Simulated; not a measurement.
Na2S (anti-fluorite, Fm-3m) at seven volumes, LDA in a plane-wave PAW code, scaled uniformly. One row is withheld.

```json
[
 {"V (Å³/atom)": "19.727", "P (GPa)": "3.90", "gap on the k-mesh (eV)": "2.83"},
 {"V (Å³/atom)": "20.378", "P (GPa)": "2.38", "gap on the k-mesh (eV)": "2.71"},
 {"V (Å³/atom)": "21.028", "P (GPa)": "1.10", "gap on the k-mesh (eV)": "2.59"},
 {"V (Å³/atom)": "21.678", "P (GPa)": "0.01", "gap on the k-mesh (eV)": "2.49"},
 {"V (Å³/atom)": "22.329", "P (GPa)": "-0.93", "gap on the k-mesh (eV)": "2.39"},
 {"V (Å³/atom)": "22.979", "P (GPa)": "-1.72", "gap on the k-mesh (eV)": "2.29"},
 {"V (Å³/atom)": "23.629", "P (GPa)": "?", "gap on the k-mesh (eV)": "?"}
]
```

Question: Fit the shown pressures and predict the withheld one.

Answer: P = (3/2)B₀(x^(7/2) − x^(5/2))[1 + (3/4)(B′ − 4)(x − 1)] with x = (V₀/V)^(2/3). Least squares on the six rows gives V₀ = 21.682 Å³/atom, B₀ = 33.6 GPa, B′ = 4.34. At V = 23.629, x = 0.9443 and P = -2.40 GPa. The run itself gave -2.39 GPa.

Question: Do the same for the gap.

Answer: A parabola in y = ln(V/V₀) gives E_g = 2.49 + (-3.5)y + (2)y² eV; at y = 0.0860 that is 2.20 eV. The run gave 2.20 eV.

Symmetry was held in the LDA relaxation.

Potentials: the later of the program's two PAW sets.
